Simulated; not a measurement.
The cell whose phonons are given is a generated cell of Pb: the first start was made by placing the elements on the sites of a structure type, and the end was not matched to a known phase here, so it may be hypothetical. Known forms of Pb include space group No. 225.

Phonons of a relaxed structure of Pb by density-functional perturbation theory (low response-accuracy setting, no LO–TO term) at Γ and zone-boundary points with q components 0 or ½ of the primitive reciprocal vectors. Calculation: r2SCAN (plane waves to 500 eV, PAW, scalar-relativistic). Γ-centred k-mesh 14×14×14, Fermi–Dirac smearing 0.05 eV. The values are rounded to 5 cm⁻¹; in metals and narrow-gap cells they move by 10 % and more with mesh and smearing.

```xyz
1
Lattice="3.2138 0.0000 0.0000 0.0000 3.2138 0.0000 0.0000 0.0000 3.2138" Properties=species:S:1:pos:R:3 pbc="T T T"
Pb     0.0000     0.0000     0.0000
```

Space group Pm-3m (No. 221), simple cubic type.

Problem. Is this structure dynamically stable at those wavevectors?

Solution. It is dynamically unstable: imaginary modes at X (½, 0, 0) (20i cm⁻¹), M (½, ½, 0) (20i cm⁻¹).

Problem. Give the phonon wavenumbers.

Solution. 
| q | wavenumbers (cm⁻¹; i marks imaginary) |
|---|---|
| Γ | 0 (×3) |
| X (½, 0, 0) | 20i (×2), 85 |
| M (½, ½, 0) | 20i, 90 (×2) |
| R (½, ½, ½) | 90 (×3) |

Problem. The atoms are displaced along the most unstable mode at X (½, 0, 0) (one member of a degenerate set) (largest move 0.15 Å) and cell and atoms are relaxed. What results?

Solution. The pattern moves Pb by 1.00 (largest amplitude of each element, relative to the largest of all) and lowers the symmetry to Pmma (No. 51) in a cell of 2 atoms. On relaxation it does not go back: it reaches P6/mmm (No. 191), AFLOW prototype A_hP1_191_a (A_f, as in Sn), 0.07 eV/atom below the parent; volume -3.3 %.

Space group P6/mmm (No. 191); a = 3.386 Å, b = 3.386 Å, c = 3.232 Å, α = 90.00°, β = 90.00°, γ = 120.00°

```tsv
atom	site	symmetry	x	y	z
Pb	1a	6/mmm	0.0000	0.0000	0.0000
```

No spin polarisation in the result.
